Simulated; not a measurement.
A run. Input:

Input:
```yaml
crystal:
  lattice:
    - [6.9949253155, 0.0, 0.0]
    - [0.0, 6.9949253155, 0.0]
    - [0.0, 0.0, 3.6682898755]
  atoms:
    - { symbol: Hf, position: [0.6731016145, 0.8268983855, 0.5] }
    - { symbol: Hf, position: [0.3268983855, 0.1731016145, 0.5] }
    - { symbol: Hf, position: [0.1731016145, 0.6731016145, 0.5] }
    - { symbol: Hf, position: [0.8268983855, 0.3268983855, 0.5] }
    - { symbol: Hf, position: [0.5, 0.5, 0.0] }
    - { symbol: Hf, position: [0.0, 0.0, 0.0] }
    - { symbol: Si, position: [0.6236997897, 0.1236997897, 0.0] }
    - { symbol: Si, position: [0.3763002103, 0.8763002103, 0.0] }
    - { symbol: Si, position: [0.8763002103, 0.6236997897, 0.0] }
    - { symbol: Si, position: [0.1236997897, 0.3763002103, 0.0] }
kpoints:
  mp_grid: { grid: [6, 6, 11] }
  band_path:
    path:
      - [[0.0, 0.0, 0.0], [0.0, 0.5, 0.0], [0.5, 0.5, 0.0], [0.0, 0.0, 0.0], [0.0, 0.0, 0.5], [0.0, 0.5, 0.5], [0.5, 0.5, 0.5], [0.0, 0.0, 0.5]]  # Γ-X-M-Γ-Z-R-A-Z
      - [[0.0, 0.5, 0.0], [0.0, 0.5, 0.5]]  # X-R
      - [[0.5, 0.5, 0.0], [0.5, 0.5, 0.5]]  # M-A
    npoints: 12
hamiltonian:
  xc: r2scan
  pseudopotentials: { paw: { folder: ./paw }, kind: paw }
scf:
  n_extra_bands: 20
  convergence: { dr2_threshold: 0.0000000001 }
  occupations: { method: gaussian, width: 0.05 }
checkpoint: { write: metal.run }
output:
  forces: true
  stress: true
  eigenvalues: true
  cutoff_correction: 700 eV
  dos:
    e_range: [-15.0, 12.0]
    de: 0.05
    nscf_kmesh: { grid: [9, 9, 17] }
    projected: { site_lists: { cell: [Hf, Si] } }
```

Output (shortened):

```
Pseudopotential: Hf, paw, valence charge 26
Pseudopotential: Si, paw, valence charge 4
Functional definition: r2SCAN
Crystal: 10 atoms, lattice volume = 179.486 Å³
Basis set: ecut = 500 eV, 4561 PW (Γ), exchange–correlation on 216×216×108 points (64 copies of the dense FFT grid, shifted against one another)
Bands: 106, of which v1, the nominal top of the filled ones, is band 86 counted from 1 (85 counted from 0)
Symmetry: 16 space group operations
Space group: P4/mbm (ITA 127), of the structure as read, at distance tolerance 5.6e-5 Å
k-points: 60 of 396
iter 1 solved again at ethr=1.28e-3 eV; its pass at ethr=3.10e-3 eV (dr2=2.20e0 eV) is discarded
SCF iter   1: F=—  HF=-96966.966069 eV  |F-HF|=—  |Δ(HF+E_count)|=         —  Δρ=3.29e-2  dr2=2.19e0  dr2_τ=2.60e-1  ethr=1.28e-3  ⟨swp⟩=1.4  Hψ=29756  notcnv=0
preconditioner: auto → Kerker (q_TF=auto, 2.709 Å⁻¹)
SCF iter   2: F=—  HF=-96967.429719 eV  |F-HF|=—  |Δ(HF+E_count)|=   4.64e-1  Δρ=2.27e-2  dr2=9.78e-1  dr2_τ=2.06e-2  ethr=1.27e-3  ⟨swp⟩=2.1  Hψ=7751  notcnv=0
SCF iter   3: F=—  HF=-96967.499068 eV  |F-HF|=—  |Δ(HF+E_count)|=   6.93e-2  Δρ=7.28e-3  dr2=8.78e-2  dr2_τ=1.86e-2  ethr=5.69e-4  ⟨swp⟩=3.0  Hψ=12956  notcnv=0  defer=15
SCF iter   4: F=—  HF=-96967.434706 eV  |F-HF|=—  |Δ(HF+E_count)|=   6.44e-2  Δρ=3.05e-3  dr2=1.56e-2  dr2_τ=1.09e-3  ethr=5.11e-5  ⟨swp⟩=2.2  Hψ=12597  notcnv=0  defer=649
SCF iter   5: F=—  HF=-96967.433668 eV  |F-HF|=—  |Δ(HF+E_count)|=   1.04e-3  Δρ=1.14e-3  dr2=2.12e-3  dr2_τ=1.68e-4  ethr=9.09e-6  ⟨swp⟩=2.0  Hψ=10659  notcnv=0  defer=651
SCF iter   6: F=—  HF=-96967.433645 eV  |F-HF|=—  |Δ(HF+E_count)|=   2.24e-5  Δρ=2.22e-4  dr2=8.55e-5  dr2_τ=6.54e-6  ethr=1.23e-6  ⟨swp⟩=2.0  Hψ=10689  notcnv=0  defer=651
SCF iter   7: F=—  HF=-96967.433534 eV  |F-HF|=—  |Δ(HF+E_count)|=   1.12e-4  Δρ=1.57e-4  dr2=5.59e-5  dr2_τ=1.36e-5  ethr=4.97e-8  ⟨swp⟩=3.0  Hψ=12193  notcnv=0  defer=651
SCF iter   8: F=—  HF=-96967.433536 eV  |F-HF|=—  |Δ(HF+E_count)|=   2.39e-6  Δρ=6.18e-5  dr2=1.03e-5  dr2_τ=1.34e-7  ethr=3.25e-8  ⟨swp⟩=2.0  Hψ=9371  notcnv=0  defer=651
SCF iter  14: F=-96967.433790 eV  HF=-96967.433790 eV  |F-HF|=2.91e-11  |Δ(HF+E_count)|=  1.46e-11  Δρ=8.18e-8  dr2=1.23e-11  dr2_τ=2.70e-13  ethr=1.00e-12  ⟨swp⟩=5.0  Hψ=22426  notcnv=0
SCF 1 converged in 14 iterations: F = -96967.433790 eV  dr2 = 1.23e-11
NSCF: frozen V_eff on 111 k-points
NSCF: frozen V_eff on 135 k-points
SCF converged after 14 iterations
Free energy (F): -96967.433790 eV
Harris-Foulkes:  -96967.433790 eV  (|F-HF|=2.91e-11)
Internal energy: -96967.425803 eV  (E = F + TS)
E sigma→0 (E₀):  -96967.429797 eV
Entropy (-TS):   -0.007987 eV (-0.799 meV/atom)
Estimated correction to a cutoff of 700 eV: -0.007605 eV
Fermi energy:    16.539135 eV
--- Per-component energies (eV) ---
  E_band       = -165.721152
  E_kinetic    = 2621.365766
  E_local      = -41227.876048  (includes V_loc(G=0)·N_el)
  E_nonlocal   = 422.310560
  E_hartree    = 20101.775825
  E_xc         = -1726.969732
  E_vxc        = -1894.390742  (∫ρ·V_xc dr)
  E_paw        = -48395.278697  (= ΣΔE_a)
  E_vpaw       = -382.984122  (= ΣTr[D̂ρ^β])
  E_aug_tail   = 0.000544  (compensation charges beyond the density's cutoff)
  E_vtau       = 92.301280  (kinetic-family band-sum trace: ∫τ·v_τ [+ j·A + Jᵃ·Aᵃ] dr)
  E_ewald      = -28764.377614
  E_core_change = 1.623593  (= ΣΔE_core)
  E_smearing   = -0.007987  (= −TS)
  E_closure    = 0.000000  (closes the sum)
  Σ components = -96967.433790   (vs F -96967.433790, Δ=0.00e0)
  [band-id]    e_kinetic+e_local+e_nonlocal+2·e_hartree+e_vxc+e_vpaw+e_augmentation_tail+e_vtau = -165.721112   (vs E_band -165.721152, Δ=3.95e-5)
--- Forces (eV/Å), atoms counted from 1 ---
  atom   1  Hf     0.00031845    -0.00031845     0.00000000
  atom   2  Hf    -0.00031845     0.00031845     0.00000000
  atom   3  Hf     0.00031845     0.00031845     0.00000000
  atom   4  Hf    -0.00031845    -0.00031845     0.00000000
  atom   5  Hf     0.00000000     0.00000000     0.00000000
  atom   6  Hf     0.00000000     0.00000000     0.00000000
  atom   7  Si     0.00024550     0.00024550     0.00000000
  atom   8  Si    -0.00024550    -0.00024550     0.00000000
  atom   9  Si    -0.00024550     0.00024550     0.00000000
  atom  10  Si     0.00024550    -0.00024550     0.00000000
  max |Σ_I F_I| component: 1.13e-17 eV/Å
--- Stress (GPa, compression-positive) ---
       -0.002801       0.000000       0.000000
        0.000000      -0.002801       0.000000
        0.000000       0.000000      -0.002247
  P = ⅓ Tr σ = -0.0026 GPa (-0.026 kbar)
--- Band table (eV; the first three rows and the last of 60) ---
  k-point 0: bands = ["-46.7855", "-46.7749", "-46.7739", "-46.7739", "-46.5665", "-46.5621", "-14.9761", "-14.9761", "-14.9555", "-14.8659", "-14.8369", "-14.7794", "-14.7794", "-14.7777", "-14.7769", "-14.7769", "-14.7589", "-14.6549", "-14.5890", …
  k-point 1: bands = ["-46.7849", "-46.7746", "-46.7737", "-46.7737", "-46.5663", "-46.5622", "-14.9658", "-14.9658", "-14.9535", "-14.8747", "-14.8343", "-14.8203", "-14.8203", "-14.7877", "-14.7808", "-14.7594", "-14.7594", "-14.6539", "-14.5719", …
  k-point 2: bands = ["-46.7833", "-46.7740", "-46.7730", "-46.7730", "-46.5657", "-46.5626", "-14.9483", "-14.9390", "-14.9390", "-14.8934", "-14.8784", "-14.8784", "-14.8324", "-14.8317", "-14.8143", "-14.7483", "-14.7483", "-14.6513", "-14.5384", …
  k-point 59: bands = ["-46.7749", "-46.7749", "-46.7709", "-46.7709", "-46.5637", "-46.5637", "-15.0492", "-15.0492", "-14.9032", "-14.9032", "-14.8857", "-14.8857", "-14.8768", "-14.8768", "-14.7284", "-14.7284", "-14.7095", "-14.7095", "-14.5993", …
```

Cost: roughly 8 core-minutes on shared cores.

The first step of the workflow began from a Materials Project structure, measured or hypothetical; the Crystallography Open Database copy checked does not list it. Its standing as an ambient phase is unchecked. The cell was relaxed with r²SCAN under the symmetry of its start; its stability against distortions is not shown here. No spin polarisation was allowed. Scalar-relativistic: spin–orbit coupling is off unless named, which matters more the heavier the elements.

Potentials: the earlier of the program's two PAW sets. The files were generated under PBE; for other functionals the program regenerates the frozen cores, and for LDA and PBEsol the local potential too.

The program is a plane-wave DFT code.
